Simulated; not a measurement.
**B2Ir: computed property card**

B2Ir:
```
B2Ir
1.0
   -1.39257     1.39257     3.40930
    1.39257    -1.39257     3.40930
    1.39257     1.39257    -3.40930
Ir B
1 2
Cartesian
  0.00000   0.00000   0.00000
  0.00000   0.00000   2.18024
  0.00000   0.00000   4.63836
```

Space group I4/mmm (No. 139), MoSi2 or CaC2 type; conventional cell a = b = 2.785 Å, c = 6.819 Å, α = β = γ = 90.00°.

Method: the unnamed program at the PBEsol level (PAW). Geometry: relaxed at this level of theory. Other levels are named where they apply.

**Cell and energy**

- Volume per atom = 8.82 Å³
- Density = 13.43 g/cm³
- Formation energy from the elements (no fitted shifts) = 0.26 eV/atom

**Electronic structure**

- Electronic character = metallic (no gap)
- Density of states at the Fermi level = 0.44 states/eV per atom (mean over ±0.08 eV)
- Gap with spin–orbit coupling = none (metallic)

**Mechanics**

- Bulk modulus (Birch–Murnaghan fit) = 322 GPa
- Pressure derivative B′ = 4.8

**Phonons**

Highest zone-centre frequency: 591 cm⁻¹
Zone-centre stability: no imaginary mode at Γ

A made-up cell: these elements were put on the sites of a structure type; neither database checked (COD, Materials Project) lists it. Its standing as an ambient phase is unchecked. The PBEsol relaxation kept the symmetry of its start. The run is not spin-polarised. As this level gives no gap, phonon frequencies hold no LO–TO term and depend on the k-mesh and smearing (Fermi–Dirac, 0.1 eV here). The references are the lowest solids computed at this level, not always the standard phases. Spin–orbit coupling is left out wherever it is not named.

Potentials: the earlier of the program's two PAW sets. The files were generated under PBE; for other functionals the program regenerates the frozen cores, and for LDA and PBEsol the local potential too.
